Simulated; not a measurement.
A plane-wave DFT run (scalar-relativistic PAW potentials unless the input names others): input and command.

```yaml
crystal:
  lattice:
    - [-3.4511714804, -3.4511714804, 3.4511714804]
    - [-3.6881232812, 3.5696473808, -3.5696473808]
    - [3.5696473808, -3.6881232812, -3.5696473808]
  atoms:
    - { symbol: Al, position: [0.5, 0.5, 0.5] }
    - { symbol: In, position: [0.0, 0.5, 0.5] }
    - { symbol: In, position: [0.5, 0.0, 0.5] }
    - { symbol: Al, position: [0.0, 0.0, 0.5] }
    - { symbol: In, position: [0.5, 0.5, 0.0] }
    - { symbol: Al, position: [0.0, 0.5, 0.0] }
    - { symbol: In, position: [0.5, 0.0, 0.0] }
    - { symbol: Al, position: [0.0, 0.0, 0.0] }
basis:
  ecutwfc: "30 meV"
kpoints:
  mp_grid: { grid: [8, 8, 8] }
hamiltonian:
  xc: pbe
scf:
  occupations: { method: gaussian, width: 0.1 }
  max_iter: 75
output:
  forces: true
  eigenvalues: true
  stress: true
```

```bash
dft run input.yaml --threads 1 --pin off --max-ram 2560MiB --backend cpu --events-out ev --progress --plain --runs-dir out
```

Q: What will the program do with this input?

A: The program refuses it, because of a cutoff in the wrong unit (basis.ecutwfc: 420 → "30 meV"). With the sound run's settings it is accepted.

Abridged log:
```
Error: inconsistent input (basis.ecutwfc, kpoints): the smallest per-k basis holds n_pw = 0 plane waves (k-point 1, counted from 0 among those solved) but the deck needs at least 33 band(s) per channel, and no run solves more bands than the smallest per-k basis has plane waves; raise basis.ecutwfc until the smallest per-k basis, which caps the automatic band count, holds at least 33 plane waves
```